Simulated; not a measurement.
CoSi4Rh: course of a relaxation

All numbers below come from an electronic-structure code, DFT PBEsol, scalar-relativistic, plane waves, PAW. Settings: 420 eV cutoff, 8×8×8 k-mesh, Gaussian smearing of 0.10 eV, collinear spin.

What was changed: 2 of 4 Co sites taken by Rh, cell and atoms relaxed.

The starting moments were lost, and the run ended without a moment.

Command:

```bash
dft run input.yaml --threads 2 --pin off --max-ram 5120MiB --backend cpu --events-out ev --progress --plain --runs-dir out
```

Input:

```yaml
crystal:
  lattice:
    - [5.4734495999, 0.0, 0.0]
    - [0.0, -5.4734495999, 0.0]
    - [0.0, 0.0, -5.4734495999]
  atoms:
    - { symbol: Co, position: [0.0, 0.0, 0.0], spin: 3.0 }
    - { symbol: Co, position: [0.5, 0.5, 0.0], spin: 3.0 }
    - { symbol: Rh, position: [0.5, 0.0, 0.5] }
    - { symbol: Rh, position: [0.0, 0.5, 0.5] }
    - { symbol: Si, position: [0.25, 0.25, 0.25] }
    - { symbol: Si, position: [0.75, 0.75, 0.25] }
    - { symbol: Si, position: [0.75, 0.25, 0.75] }
    - { symbol: Si, position: [0.25, 0.75, 0.75] }
    - { symbol: Si, position: [0.75, 0.75, 0.75] }
    - { symbol: Si, position: [0.25, 0.25, 0.75] }
    - { symbol: Si, position: [0.25, 0.75, 0.25] }
    - { symbol: Si, position: [0.75, 0.25, 0.25] }
basis:
  ecutwfc: 420
kpoints:
  mp_grid: { grid: [8, 8, 8] }
hamiltonian:
  xc: pbesol
scf:
  occupations: { method: gaussian, width: 0.1 }
output:
  forces: true
  stress: true
  eigenvalues: true
  populations: true
magnetization:
  spin_polarized: true
relax:
  adjacent_minimum: "off"
  f_tol: 0.015
  max_steps: 60
  cell: { stress_tol: 0.15 }
```

F is the free energy. Steps run on the plane waves of an earlier cell, but the last one, and at times one on the way, on a freshly chosen basis, so a repeated geometry can differ a little in energy.

Steps:

```tsv
step	F − F(1) (eV)	largest force component (eV/Å)	V (Å³/atom)	P (GPa)
1	0.0000	1.525	13.665	1.53
2	-0.5370	0.549	13.750	-1.09
3	-0.6751	0.099	13.537	1.36
4	-0.7167	0.078	13.606	0.19
5	-0.7261	0.021	13.605	0.03
6	-0.7262	0.002	13.607	0.00
7	-0.7282	0.002	13.607	0.02
```

Relaxed structure:

```
CELL_PARAMETERS angstrom
5.33958 0.00000 0.00000
0.00000 -5.33958 0.00000
0.00000 0.00000 -5.72712
ATOMIC_POSITIONS crystal
Co 0.00000 0.00000 0.00000
Co 0.50000 0.50000 0.00000
Rh 0.50000 0.00000 0.50000
Rh 0.00000 0.50000 0.50000
Si 0.25000 0.25000 0.22892
Si 0.75000 0.75000 0.22892
Si 0.75000 0.25000 0.77108
Si 0.25000 0.75000 0.77108
Si 0.75000 0.75000 0.77108
Si 0.25000 0.25000 0.77108
Si 0.25000 0.75000 0.22892
Si 0.75000 0.25000 0.22892
```

It takes space group P4/mmm (No. 123, tetragonal). The conventional cell has a = 3.776 Å, b = 3.776 Å, c = 5.727 Å, α = 90.00°, β = 90.00°, γ = 90.00°. Co (site symmetry 4/mmm) has 8 Si at 2.30 Å as nearest neighbours. Rh (site symmetry 4/mmm) is surrounded by 8 Si at 2.44 Å. Around Si (site symmetry 2mm) lie 2 Co at 2.30 Å and 2 Rh at 2.44 Å and 5 Si at 2.62 to 2.67 Å.

The run converged. It took 4.8 min on 2 threads of Intel(R) Xeon(R) 6975P-C (Granite Rapids), on a shared host, peak memory 1.3 GiB.